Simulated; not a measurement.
One crystal and one scan (energy against volume) at two levels, PBE (plane waves to 420 eV, PAW, scalar-relativistic) and PBEsol (plane waves to 420 eV, PAW, scalar-relativistic), each from its own relaxed cell and both on a 16×16×10 k-mesh.

The crystal is NbH (space group Cmme); the cell is scaled evenly about its relaxed volume V₀.

E stands for the smeared free energy. NbH is run without spin polarisation. NbH was relaxed with its symmetry unable to fall. This structure of NbH comes from the Materials Project and wasn't matched to a measured cell, so whether it has been observed is unchecked. With the shape held, the modulus is that of even scaling; a crystal free to change shape is softer.

```csv
quantity,run 1,run 2
Lattice constant a (Å),3.588,3.658
Lattice constant b (Å),4.762,4.794
Lattice constant c (Å),4.771,4.794
Relaxed volume (Å³/atom),10.19,10.51
Bulk modulus at fixed cell shape B₀ (third-order Birch-Murnaghan fit) (GPa),196.8,183.1
```

**Question.** Which run is which level?

**Answer.** Run 2 is PBE, run 1 is PBEsol. PBE gives the higher value for: lattice constant a; lattice constant b; lattice constant c; relaxed volume. PBE gives the lower value for: bulk modulus at fixed cell shape B₀.

(A scan under strain: stresses follow from slopes of the energy per volume, elastic moduli from its curvatures.)
